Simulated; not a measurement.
Mo2N (anti-anatase), relaxed and computed with several functionals (plane waves, PAW).

```csv
functional,a (Å),c (Å),V (Å³/atom),ΔH_f (eV/atom),B₀ by P(V) fit (GPa)
PBEsol,4.214,7.951,11.77,-0.40,313
LDA,4.191,7.907,11.57,-0.53,327
r²SCAN,4.254,7.929,11.96,-0.31,313
```

Standing as an ambient phase not checked: Mo2N, anti-anatase. All cells were relaxed under the symmetry of their starts (and spin orders); stability against distortions was not tested throughout. Named crystals with no word on spin ran without spin polarisation. Scalar-relativistic: spin–orbit coupling is off unless named, which matters more the heavier the elements.

Potentials: the earlier of the program's two PAW sets. The files were generated under PBE; for other functionals the program regenerates the frozen cores, and for LDA and PBEsol the local potential too.

The program is a plane-wave DFT code.

Formation energies count from the lowest solids of the elements computed at the same level, not from gases.
